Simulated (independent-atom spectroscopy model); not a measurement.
**Angle-resolved photoemission from 7.9 nm CdTe on Si**

Model calculation of the angle-resolved photoelectron peak ratio of a uniform film on a substrate, with effective attenuation lengths from TPP-2M inelastic mean free paths (nominal band gaps) corrected for elastic scattering by the single-scattering albedo, Dirac-Hartree-Slater cross sections, magic-angle geometry in the dipole approximation. Angles are from the surface normal. Film CdTe (5.16 g/cm³) on Si (2.33 g/cm³), photon energy 5414.7 eV, peaks Te 2p3/2 (film) and Si 1s (substrate).

Attenuation lengths: 1.84 nm for the film peak in the film, 5.18 nm for the substrate peak in the film and 6.42 nm in the substrate.

The ratio is R = R∞·[1 − exp(−d/(L_f cos θ))]/exp(−d/(L_s cos θ)), with L_f and L_s the first two lengths and R∞ = 0.5755 the ratio of the bulk signals, which holds the third.

```csv
emission angle (°),film/substrate ratio
0,2.61
10,2.67
20,2.88
30,3.32
40,4.19
45,4.96
50,6.16
55,8.20
```
